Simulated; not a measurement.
B4C in space group R-3m (No. 166; B on 18h, B on 18h, C on 6c, C on 3b) at seven volumes, DFT-PBEsol with PAW potentials, shape and atoms relaxed at each. One row is withheld.

| V (Å³/atom) | P (GPa) | gap on the k-mesh (eV) |
|---|---|---|
| 6.663 | ? | ? |
| 6.883 | 16.12 | 1.44 |
| 7.102 | 7.51 | 1.46 |
| 7.322 | 0.00 | 1.47 |
| 7.542 | -6.54 | 1.49 |
| 7.761 | -12.23 | 1.51 |
| 7.981 | -17.18 | 1.52 |

Task: Fit the shown pressures and predict the withheld one.

Result: Third-order Birch–Murnaghan: P = (3/2)B₀(x^(7/2) − x^(5/2))[1 + (3/4)(B′ − 4)(x − 1)] with x = (V₀/V)^(2/3). Least squares on the six rows gives V₀ = 7.322 Å³/atom, B₀ = 233.2 GPa, B′ = 3.63. At V = 6.663, x = 1.0649 and P = 26.09 GPa. The run itself gave 26.01 GPa.

Task: Do the same for the gap.

Result: A parabola in y = ln(V/V₀) gives E_g = 1.47 + (0.5)y + (0)y² eV; at y = -0.0943 that is 1.42 eV. The run gave 1.42 eV.

The first step of the workflow began from a Materials Project structure, measured or hypothetical; the Crystallography Open Database copy checked does not list it. Whether it is the stable phase at ambient conditions was not checked. The PBEsol relaxation kept the symmetry of its start; its stability against distortions is not shown here.

Potentials: the earlier of the program's two PAW sets. The files were generated under PBE; for other functionals the program regenerates the frozen cores, and for LDA and PBEsol the local potential too.
